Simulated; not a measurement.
One crystal and one scan (scan of one atom of the cell) at two levels, PBE (plane waves to 420 eV, PAW, scalar-relativistic) and r2SCAN (plane waves to 500 eV, PAW, scalar-relativistic), each from its own relaxed cell and on its own mesh. The cell shown is that of PBE.

Relaxed TaC (rock salt):

```
CELL_PARAMETERS angstrom
      0.00000     4.47586     4.47586
      2.23793     0.00000     2.23793
      2.23793     2.23793     0.00000
ATOMIC_POSITIONS crystal
  C  0.00000 0.00000 0.00000
  C  0.50000 0.00000 0.00000
  Ta 0.25000 0.50000 0.50000
  Ta 0.75000 0.50000 0.50000
```

In each cell atom 3 (Ta, nearest neighbour C at 2.238 Å; its periodic images, 3.2 Å or more away, move with it) moves by s·(-1.000, 0.000, 0.000) (towards the nearest neighbour), the rest being held.

The energy includes the smearing's −TS. Spin-orbit coupling is left out, though Ta is heavy. TaC is run without spin polarisation. TaC was relaxed with its symmetry unable to fall. With partly filled bands, energies and forces of such displacements shift with the k mesh and the smearing. Percentages come from the unrounded values. Both scans cover s from -0.220 to 0.220 Å.

Results of PBE:

| Item | Result |
|---|---|
| Lattice constant a (Å) | 4.476 |
| Energy at s = 0.220 Å (meV/cell) | 277 |
| Force along the line at s = -0.220 Å (eV/Å) | 3.011 |
| Force constant k = d²E/ds² at s = 0 (finite differences) (eV/Å²) | 9.25 |
| Symmetry of the curve | even: the same for both signs |
| Shape of the curve | a single well with its minimum at or next to zero displacement |

Question: What does r2SCAN give for the same quantities?

Answer: 
| quantity | r2SCAN | PBE − r2SCAN |
|---|---|---|
| Lattice constant a (Å) | 4.462 | +0.014 (+0.3 %) |
| Energy at s = 0.220 Å (meV/cell) | 271 | +6 (+2 %) |
| Force along the line at s = -0.220 Å (eV/Å) | 2.998 | +0.013 (+0.4 %) |
| Force constant k = d²E/ds² at s = 0 (finite differences) (eV/Å²) | 8.66 | +0.59 (+6.8 %) |

PBE gives the higher value for: lattice constant a; energy at s = 0.220 Å; force constant k = d²E/ds² at s = 0. They agree on: force along the line at s = -0.220 Å (within 1.5 %). Both give the same symmetry of the curve: even: the same for both signs.

(A displaced cell: forces are minus the slopes of the energy, force constants its curvatures, and phonons follow from these.)
